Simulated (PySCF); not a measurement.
**What different calculations give for Cl2GaI (SMILES [Cl][Ga]([Cl])[I])**

**Molecular properties.** Dipole moment: 0.97 D (M06-2X/def2-TZVP, PySCF) [1]. Dipole moment: 1.02 D (PBE/def2-TZVP, PySCF) [1]. Highest occupied level: -9.46 eV (M06-2X/def2-TZVP, PySCF) [1]. Highest occupied level: -7.12 eV (PBE/def2-TZVP, PySCF) [1]. Mean static polarisability: 80.7 bohr³ (M06-2X/def2-TZVP, PySCF) [1]. Mean static polarisability: 86.3 bohr³ (PBE/def2-TZVP, PySCF) [1]. Orbital gap: 7.96 eV (M06-2X/def2-TZVP, PySCF) [1]. Orbital gap: 3.87 eV (PBE/def2-TZVP, PySCF) [1].

[1] gas phase, geometry B3LYP-D3(BJ)/def2-SVP.

Each value carries the errors of the level beside it; levels differ from row to row.
